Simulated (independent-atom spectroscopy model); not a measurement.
## K₃GdF₆: X-ray fluorescence

Material: K₃GdF₆, density 3.438 g/cm³ (from a DFT-relaxed cell). Calculated with the Sherman equation for a thick sample under monochromatic light: primary fluorescence only, ideal detector. Only a fixed set of main lines is modelled (Kα, Kβ; from Sc Lℓ, Lη, Lα, Lβ1-4,6,15, Lγ1-3; from Gd Mα and Mβ, which are rough), and Siegbahn partners within 80 eV are merged at their weighted mean. Lines under 1 keV or 0.3 % are left out.

Conditions: 17.479 keV photons, incidence 45°, take-off 45° from the surface.

```csv
energy (keV),assignment,relative intensity,depth (μm)
1.185,"Gd Mα1,2",0.46,0.80
3.313,"K Kα1,2",16.8,3.7
3.590,"K Kβ1,3",2.3,4.5
5.362,Gd Lℓ,3.1,6.8
6.050,Gd Lη,1.7,9.0
6.054,"Gd Lα1,2",100.0,9.1
6.687,Gd Lβ4,17.2,11
6.713,Gd Lβ1,78.3,11
6.832,Gd Lβ3,25.6,12
6.867,Gd Lβ6,1.3,12
7.102,"Gd Lβ2,15",24.2,13
7.790,Gd Lγ1,11.6,9.7
8.098,"Gd Lγ2,3",7.7,8.7
```

The depth is the 1/e sampling depth of each line in this geometry.

No peak is listed for F: its lines are not excited, lie outside the range or fall under the cut.
